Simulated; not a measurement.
TiPbO₃:
Space group Pm-3m (No. 221); a = 3.9196 Å, b = 3.9196 Å, c = 3.9196 Å, α = 90.00°, β = 90.00°, γ = 90.00°

```csv
atom,site,symmetry,x,y,z
Ti,1b,m-3m,0.5000,0.5000,0.5000
Pb,1a,m-3m,0.0000,0.0000,0.0000
O,3c,4/mm.m,0.0000,0.5000,0.5000
```

Relaxed with PBEsol.

Q: Decompose the optical modes at the zone centre into irreducible representations, and say which are infrared and Raman allowed.

A: Point group m-3m: Γ_opt = 3T1u + T2u. Infrared: T1u. Raman: none.

Q: Assign frequencies (DFPT, PBEsol (plane waves, PAW); without the LO–TO term).

A: T1u 155i, T1u 106, T2u 228, T1u 485 cm⁻¹.

This is a known high-temperature phase of the composition, computed here at zero pressure and temperature. The PBEsol relaxation kept the symmetry of its start. At this level the phase is dynamically unstable (imaginary phonons). The run is not spin-polarised. Spin–orbit coupling is left out wherever it is not named.

Potentials: the earlier of the program's two PAW sets. The files were generated under PBE; for other functionals the program regenerates the frozen cores, and for LDA and PBEsol the local potential too.
